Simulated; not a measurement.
**From formation energies to a reaction energy: Ge8MoW3**

These are results of an electronic-structure code, DFT PBE, scalar-relativistic, plane waves, PAW, not measurements. All cells share a 420 eV cutoff and Γ-centred k meshes spaced at most about 0.3 Å⁻¹ (about 0.25 or finer for metals, 2π included). No spin polarisation.

Energies over the elements count from the elements' standard structures at the same level, with no fitted energy shifts.

These are static total energies at zero pressure. Spin–orbit coupling, which can matter for W, is left out.

A trial structure of Ge8MoW3 (reached from: Mo/W ordered on a cell of Ge2W; relaxed: space group P4/mmm (No. 123), a = 4.726 Å, c = 8.286 Å) has a formation energy of 0.019 eV/atom. At its composition the lowest mixture among the elements and 6 reference phases computed alike (others may be missing) consists of these:

```tsv
phase	source	ΔE_f (eV/atom)
Ge (solid)	element	-0.003
W (solid)	element	0.000
Ge2Mo (Pnma)	Materials Project	-0.162
```

The lowest database cell of Ge (-0.003) lies slightly below the reference, hence the non-zero entry.

Problem. Write the balanced decomposition and find its energy per atom, per formula unit and per mole of formula units.

Solution. Balancing Ge, Mo and W gives Ge8MoW3 → 6 Ge + 3 W + Ge2Mo. The left side holds 12 atoms, and the products take 6/12 (Ge), 3/12 (W) and 3/12 (Ge2Mo) of them. The mixture therefore lies at 6/12 × (-0.003) + 3/12 × (0.000) + 3/12 × (-0.162) = -0.042 eV/atom. The reaction energy is -0.042 − (0.019) = -0.061 eV/atom. Times 12 atoms that is -0.732 eV per Ge8MoW3, and times 96.485 it is -71 kJ per mole of Ge8MoW3. Decomposition is downhill, so the trial structure is unstable against this mixture.
